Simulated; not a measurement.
ScCuS2 in space group P3m1 (No. 156; S on 1b, S on 1c, Cu on 1b, Sc on 1a) at seven volumes, PBE (plane waves, PAW), shape and atoms relaxed at each. One row is withheld.

```tsv
V (Å³/atom)	P (GPa)	gap on the k-mesh (eV)
16.705	9.88	0.77
17.256	6.02	0.82
17.807	2.76	0.86
18.358	-0.01	0.90
18.908	-2.34	0.94
19.459	?	?
20.010	-5.98	0.99
```

Fit the shown pressures and predict the withheld one.

P = (3/2)B₀(x^(7/2) − x^(5/2))[1 + (3/4)(B′ − 4)(x − 1)] with x = (V₀/V)^(2/3). Least squares on the six rows gives V₀ = 18.357 Å³/atom, B₀ = 84.4 GPa, B′ = 4.57. At V = 19.459, x = 0.9619 and P = -4.31 GPa. The run itself gave -4.32 GPa.

Do the same for the gap.

A parabola in y = ln(V/V₀) gives E_g = 0.90 + (1.2)y + (-2)y² eV; at y = 0.0583 that is 0.97 eV. The run gave 0.97 eV.

The workflow started from an entry of the Crystallography Open Database (COD). Its standing as an ambient phase is unchecked. The cell was relaxed with PBE under the symmetry of its start; whether a distortion lowers the energy is not shown. The run is not spin-polarised.

Potentials: the later of the program's two PAW sets.
